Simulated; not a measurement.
**CsCl-type AcTe**

Level of theory: DFT, r²SCAN, scalar-relativistic, no spin polarisation; plane waves to 600 eV with PAW datasets, 8×8×8 k-mesh, Gaussian smearing of 0.05 eV; PAW files: the program's generated set soft_2.

```
Ac Te
1.0
     4.07541    0.00000    0.00000
     0.00000    4.07541    0.00000
     0.00000    0.00000    4.07541
Ac Te
1 1
Direct
  0.00000 0.00000 0.00000
  0.50000 0.50000 0.50000
```

The start was a prototype's sites filled with these elements, not a measured cell.

Problem. Which orbitals carry the states at the Fermi level, and how many states are there?

Solution. Within 0.1 eV of it: Ac 6d 87 % (shares among the projected shells). The density of states at the Fermi level is about 2 states/eV per cell, averaged over 0.3 eV.

Density of states (tetrahedra, averaged over 0.4 eV; states/eV per cell of 2 atoms; energy in eV from the Fermi level; projections on Löwdin-orthogonalised atomic orbitals, summed over sites):

```
    E  total  Ac 6d  Ac 5f  Te 5p  Ac 7s  Te 5s
-5.65    0.2    0.0    0.0    0.1    0.0    0.0
-5.25    0.6    0.1    0.0    0.4    0.1    0.0
-4.85    2.0    0.5    0.1    1.2    0.2    0.0
-4.45    2.5    0.5    0.1    1.6    0.2    0.0
-4.05    1.6    0.3    0.1    1.1    0.0    0.0
-3.65    1.7    0.3    0.1    1.2    0.0    0.0
-3.25    1.6    0.3    0.1    1.1    0.0    0.0
-2.85    1.8    0.3    0.1    1.3    0.0    0.0
-2.45    2.7    0.4    0.1    2.0    0.0    0.0
-2.05    0.3    0.0    0.0    0.2    0.0    0.0
-1.65    0.0    0.0    0.0    0.0    0.0    0.0
-1.25    0.0    0.0    0.0    0.0    0.0    0.0
-0.85    0.3    0.3    0.0    0.0    0.0    0.0
-0.45    0.9    0.8    0.0    0.0    0.1    0.0
-0.05    1.9    1.6    0.1    0.1    0.1    0.0
 0.35    1.2    0.9    0.1    0.0    0.1    0.0
 0.75    0.8    0.5    0.1    0.0    0.1    0.0
 1.15    0.8    0.5    0.1    0.0    0.1    0.0
 1.55    1.8    1.2    0.3    0.0    0.1    0.1
 1.95    3.7    2.4    0.5    0.1    0.2    0.2
 2.35    2.9    1.4    0.7    0.2    0.2    0.2
 2.75    2.5    1.1    0.8    0.2    0.1    0.1
 3.15    3.0    1.1    1.3    0.2    0.1    0.1
 3.55    3.5    1.0    2.0    0.2    0.1    0.1
 3.95    3.6    0.7    2.4    0.2    0.1    0.1
 4.35    4.5    1.0    3.0    0.2    0.1    0.1
 4.75    5.6    0.9    4.1    0.3    0.0    0.1
 5.15    9.4    0.9    7.9    0.2    0.1    0.1
```

The calculation's cell holds 37 valence electrons, an odd number. Without magnetic order each band takes two, so one stays part-filled and the crystal must be a metal. A formal count (Ac³⁺, Te²⁻) leaves 1 electron a formula unit beyond the anions' closed shells. It goes into the bands above the anion p states, which fits the metal found.

Spin–orbit coupling, which matters for such heavy elements, is left out. Spin polarisation wasn't tried.

Run time: a run of the r2SCAN single point behind this (2 atoms in its input) took 22 s on 2 threads of Arm Neoverse V2, with a peak memory of 0.77 GiB. Launch command: `dft run input.yaml --threads 2 --pin off --max-ram 3072MiB --backend cpu --events-out ev --progress --plain --runs-dir out`. The host was shared, so the time is rough. The program was a development build.
